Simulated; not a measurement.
Input file for the program:

Input:
```yaml
crystal:
  lattice:
    - [2.920138849, -4.5753811569, 0.0]
    - [2.920138849, 4.5753811569, 0.0]
    - [0.0, 0.0, 7.0852849078]
  atoms:
    - { symbol: Na, position: [0.1862379654, 0.8137620346, 0.25] }
    - { symbol: Na, position: [0.8137620346, 0.1862379654, 0.75] }
    - { symbol: Na, position: [0.5, 0.5, 0.0] }
    - { symbol: Na, position: [0.5, 0.5, 0.5] }
    - { symbol: Cr, position: [0.8542756303, 0.1457243697, 0.25] }
    - { symbol: Cr, position: [0.1457243697, 0.8542756303, 0.75] }
    - { symbol: O, position: [0.2493887009, 0.7506112991, 0.5629504242] }
    - { symbol: O, position: [0.7506112991, 0.2493887009, 0.4370495758] }
    - { symbol: O, position: [0.7506112991, 0.2493887009, 0.0629504242] }
    - { symbol: O, position: [0.2493887009, 0.7506112991, 0.9370495758] }
    - { symbol: O, position: [0.189173476, 0.2700437441, 0.25] }
    - { symbol: O, position: [0.810826524, 0.7299562559, 0.75] }
    - { symbol: O, position: [0.2700437441, 0.189173476, 0.75] }
    - { symbol: O, position: [0.7299562559, 0.810826524, 0.25] }
kpoints:
  mp_grid: { grid: [6, 6, 4] }
  band_path:
    path:
      - [[0.0, 0.0, 0.0], [-0.5, 0.5, 0.0], [-0.3518339182, 0.6481660818, 0.0]]  # Γ-Y-C_0
      - [[0.3518339182, 0.3518339182, 0.0], [0.0, 0.0, 0.0], [0.0, 0.0, 0.5], [0.3518339182, 0.3518339182, 0.5]]  # Σ_0-Γ-Z-A_0
      - [[-0.3518339182, 0.6481660818, 0.5], [-0.5, 0.5, 0.5], [-0.5, 0.5, 0.0]]  # E_0-T-Y
      - [[0.0, 0.0, 0.0], [0.0, 0.5, 0.0], [0.0, 0.5, 0.5], [0.0, 0.0, 0.5], [-0.5, 0.5, 0.5]]  # Γ-S-R-Z-T
      - [VBM, CBM]
    npoints: 5
hamiltonian:
  xc: r2scan
  pseudopotentials: { kind: paw }
scf:
  n_extra_bands: 28
  convergence: { dr2_threshold: 0.0000000001 }
  occupations: { method: fixed }
checkpoint: { write: static.run }
output:
  forces: true
  stress: true
  eigenvalues: true
  cutoff_correction: 700 eV
  dos:
    e_range: [-15.0, 12.0]
    de: 0.05
    nscf_kmesh: { grid: [9, 9, 6] }
    projected: { site_lists: { cell: [Cr, Na, O] } }
```

Output (shortened):

```
Pseudopotential: Na, paw, valence charge 9
Pseudopotential: Cr, paw, valence charge 14
Pseudopotential: O, paw, valence charge 6
Functional definition: r2SCAN
Crystal: 14 atoms, lattice volume = 189.329 Å³
Basis set: ecut = 500 eV, 4815 PW (Γ), exchange–correlation on 160×160×216 points (64 copies of the dense FFT grid, shifted against one another)
Bands: 84, of which v1, the nominal top of the filled ones, is band 56 counted from 1 (55 counted from 0)
Symmetry: 8 space group operations
Space group: Cmcm (ITA 63), of the structure as read, at distance tolerance 5.7e-5 Å
k-points: 39 of 144
SCF iter   1: F=—  HF=-17276.670753 eV  |F-HF|=—  |Δ(HF+E_count)|=         —  Δρ=2.63e-2  dr2=1.57e0  dr2_τ=6.33e-1  ethr=1.77e-3  ⟨swp⟩=4.0  Hψ=10041  notcnv=0  defer=936
preconditioner: auto → Resta (q_TF=auto, 2.500 Å⁻¹)
SCF iter   2: F=—  HF=-17277.284902 eV  |F-HF|=—  |Δ(HF+E_count)|=   6.14e-1  Δρ=5.50e-2  dr2=6.22e0  dr2_τ=2.82e-1  ethr=1.40e-3  ⟨swp⟩=3.0  Hψ=5969  notcnv=0  defer=999  recentre
SCF iter   3: F=—  HF=-17276.645360 eV  |F-HF|=—  |Δ(HF+E_count)|=   6.40e-1  Δρ=5.22e-3  dr2=4.59e-2  dr2_τ=2.10e-3  ethr=1.40e-3  ⟨swp⟩=2.1  Hψ=3435  notcnv=0  defer=936
SCF iter   4: F=—  HF=-17276.638615 eV  |F-HF|=—  |Δ(HF+E_count)|=   6.74e-3  Δρ=2.63e-3  dr2=1.23e-2  dr2_τ=5.69e-4  ethr=4.10e-5  ⟨swp⟩=3.0  Hψ=5536  notcnv=0  defer=1007
SCF iter   5: F=—  HF=-17276.637694 eV  |F-HF|=—  |Δ(HF+E_count)|=   9.22e-4  Δρ=8.44e-4  dr2=1.18e-3  dr2_τ=1.48e-4  ethr=1.10e-5  ⟨swp⟩=2.0  Hψ=3355  notcnv=0  defer=1013
SCF iter   6: F=—  HF=-17276.637583 eV  |F-HF|=—  |Δ(HF+E_count)|=   1.11e-4  Δρ=3.38e-4  dr2=2.51e-4  dr2_τ=9.61e-6  ethr=1.06e-6  ⟨swp⟩=2.0  Hψ=3354  notcnv=0  defer=1014
SCF iter   7: F=—  HF=-17276.637567 eV  |F-HF|=—  |Δ(HF+E_count)|=   1.59e-5  Δρ=1.54e-4  dr2=5.06e-5  dr2_τ=1.43e-6  ethr=2.24e-7  ⟨swp⟩=2.0  Hψ=2653  notcnv=0  defer=936
SCF iter   8: F=—  HF=-17276.637574 eV  |F-HF|=—  |Δ(HF+E_count)|=   6.66e-6  Δρ=3.29e-5  dr2=2.15e-6  dr2_τ=6.90e-8  ethr=4.52e-8  ⟨swp⟩=2.0  Hψ=2661  notcnv=0  defer=936
SCF iter  11: F=-17276.637787 eV  HF=-17276.637787 eV  |F-HF|=5.09e-11  |Δ(HF+E_count)|=  6.08e-10  Δρ=2.02e-7  dr2=6.38e-11  dr2_τ=3.33e-12  ethr=1.00e-12  ⟨swp⟩=11.3  Hψ=21173  notcnv=0
SCF 1 converged in 11 iterations: F = -17276.637787 eV  dr2 = 6.38e-11
NSCF: frozen V_eff on 52 k-points
NSCF: frozen V_eff on 52 k-points
NSCF: frozen V_eff on 52 k-points
NSCF: frozen V_eff on 23 k-points
NSCF: frozen V_eff on 10 k-points
NSCF: frozen V_eff on 5 k-points
NSCF: frozen V_eff on 5 k-points
NSCF: frozen V_eff on 65 k-points
NSCF: frozen V_eff on 100 k-points
SCF converged after 11 iterations
Free energy (F): -17276.637787 eV
Harris-Foulkes:  -17276.637787 eV  (|F-HF|=5.09e-11)
Internal energy: -17276.637787 eV  (E = F + TS)
E sigma→0 (E₀):  -17276.637787 eV
Estimated correction to a cutoff of 700 eV: -0.043789 eV
Fermi energy:    2.654256 eV
--- Per-component energies (eV) ---
  E_band       = -1832.070230
  E_kinetic    = 2569.189309
  E_local      = -12558.649661  (includes V_loc(G=0)·N_el)
  E_nonlocal   = 993.306202
  E_hartree    = 4757.885520
  E_xc         = -1007.492116
  E_vxc        = -1468.888223  (∫ρ·V_xc dr)
  E_paw        = -4745.997972  (= ΣΔE_a)
  E_vpaw       = -986.000592  (= ΣTr[D̂ρ^β])
  E_aug_tail   = 0.008434  (compensation charges beyond the density's cutoff)
  E_vtau       = 103.193431  (kinetic-family band-sum trace: ∫τ·v_τ [+ j·A + Jᵃ·Aᵃ] dr)
  E_ewald      = -7283.982251
  E_core_change = -0.905251  (= ΣΔE_core)
  E_smearing   =  0.000000  (= −TS)
  E_closure    = 0.000000  (closes the sum)
  Σ components = -17276.637787   (vs F -17276.637787, Δ=0.00e0)
  [band-id]    e_kinetic+e_local+e_nonlocal+2·e_hartree+e_vxc+e_vpaw+e_augmentation_tail+e_vtau = -1832.070061   (vs E_band -1832.070230, Δ=1.70e-4)
--- Forces (eV/Å), atoms counted from 1 ---
  atom   1  Na     0.00000000     0.00026809     0.00000000
  atom   2  Na     0.00000000    -0.00026809     0.00000000
  atom   3  Na     0.00000000     0.00000000     0.00000000
  atom   4  Na     0.00000000     0.00000000     0.00000000
  atom   5  Cr     0.00000000    -0.00052078     0.00000000
  atom   6  Cr     0.00000000     0.00052078     0.00000000
  atom   7  O      0.00000000     0.00031517     0.00003795
  atom   8  O      0.00000000    -0.00031517    -0.00003795
  atom   9  O      0.00000000    -0.00031517     0.00003795
  atom  10  O      0.00000000     0.00031517    -0.00003795
  atom  11  O      0.00046555     0.00067110     0.00000000
  atom  12  O     -0.00046555    -0.00067110     0.00000000
  atom  13  O      0.00046555    -0.00067110     0.00000000
  atom  14  O     -0.00046555     0.00067110     0.00000000
  max |Σ_I F_I| component: 2.08e-17 eV/Å
--- Stress (GPa, compression-positive) ---
       -0.002218       0.000000       0.000000
        0.000000      -0.007554       0.000000
        0.000000       0.000000      -0.004028
  P = ⅓ Tr σ = -0.0046 GPa (-0.046 kbar)
--- Band table (eV; the first three rows and the last of 39) ---
  k-point 0: bands = ["-71.9487", "-71.9487", "-48.5326", "-48.5325", "-47.8124", "-47.8110", "-42.1827", "-42.1825", "-42.1656", "-42.1652", "-42.1233", "-42.1232", "-18.9840", "-18.9831", "-18.9756", "-18.9753", "-18.9426", "-18.9362", "-18.2986", …
  k-point 1: bands = ["-71.9487", "-71.9487", "-48.5326", "-48.5325", "-47.8122", "-47.8112", "-42.1827", "-42.1826", "-42.1655", "-42.1652", "-42.1233", "-42.1232", "-18.9839", "-18.9833", "-18.9756", "-18.9753", "-18.9425", "-18.9379", "-18.2884", …
  k-point 2: bands = ["-71.9487", "-71.9487", "-48.5325", "-48.5325", "-47.8117", "-47.8117", "-42.1826", "-42.1826", "-42.1654", "-42.1654", "-42.1233", "-42.1233", "-18.9836", "-18.9836", "-18.9754", "-18.9754", "-18.9410", "-18.9410", "-18.2673", …
  k-point 38: bands = ["-71.9487", "-71.9487", "-48.5325", "-48.5325", "-47.8117", "-47.8117", "-42.1827", "-42.1827", "-42.1654", "-42.1654", "-42.1233", "-42.1233", "-18.9857", "-18.9857", "-18.9839", "-18.9839", "-18.9412", "-18.9412", "-18.2694", …
```

Cost: around 4 core-minutes (rough) on shared cores.

The workflow started from a Materials Project entry (that database holds measured and hypothetical structures alike); the Crystallography Open Database files this formula in space group No. 63, but the cells were not matched. Whether it is the stable phase at ambient conditions was not checked. The r²SCAN relaxation kept the symmetry of its start; its stability against distortions is not shown here. The run is not spin-polarised. No Hubbard U is applied.

Potentials: the later of the program's two PAW sets.

The program is a plane-wave DFT code.
